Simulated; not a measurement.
The relaxed structure here is a generated cell of TiB2: the first start was made by placing the elements on the sites of a structure type, and the end was not matched to a known phase here, so it may be hypothetical. Known forms of TiB2 include space group No. 191.

One stationary structure of TiB$_{2}$. Space group I4/mmm (No. 139). All values below come from PBE (plane waves to 420 eV, PAW, scalar-relativistic).

Space group I4/mmm (No. 139); a = b = 3.2029 Å, c = 5.9960 Å, α = β = γ = 90.00°

| atom | site | symmetry | x | y | z |
|---|---|---|---|---|---|
| Ti | 2a | 4/mmm | 0.0000 | 0.0000 | 0.0000 |
| B | 4e | 4mm | 0.0000 | 0.0000 | 0.3689 |
(The calculation used a cell of 3 atoms; values per cell refer to that cell.)

| Quantity | Result |
|---|---|
| Volume per atom | 10.25 Å³ |
| Band gap | no gap (metallic) |
| Density of states at the Fermi level | about 0.40 states/eV/atom (0.05 eV Fermi–Dirac broadening, 20×20×20 k-mesh) |
| Shortest distances | B–B 1.57 Å; B–Ti 2.21 Å; Ti–Ti 3.20 Å |
| k-mesh | 20×20×20 |

Band energies at high-symmetry points (eV from the Fermi level; labels of this space group; no spin-orbit coupling), from −5 eV up to 1.9 eV:

```csv
point,energies
Γ,-4.12 -0.43 -0.43 -0.07 1.89
X,-4.09 -3.29 -1.91 -1.56 -0.54 1.26
P,-3.80 -3.80 -3.28 0.46 0.57 0.57
N,-2.55 -1.97 -1.67 1.57
M,-0.84 -0.38 -0.38 0.36
S,-4.69 -1.80 -0.75
S0,-4.69 -1.80 -0.75
R,-4.69 -3.84 -2.34 -1.12 0.39 1.44
```

No spin polarisation in the result.

The run could not lose the symmetry of its start: the end is stationary, and may be a saddle point rather than a minimum.
